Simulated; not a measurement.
With plane-wave PAW LDA, Hg in the bcc (W type) structure (Im-3m) relaxes to a = 3.562 Å.

Electronic character: metallic (no gap).

The first step of the workflow began from a Materials Project structure, measured or hypothetical; the Crystallography Open Database copy checked does not list it. It is not the usual solid phase (space group No. 166). The cell was relaxed with LDA under the symmetry of its start; whether a distortion lowers the energy is not shown. The substance is a gas or liquid at ambient conditions. Scalar-relativistic: spin–orbit coupling is off unless named, which matters more the heavier the elements.

Potentials: the later of the program's two PAW sets.
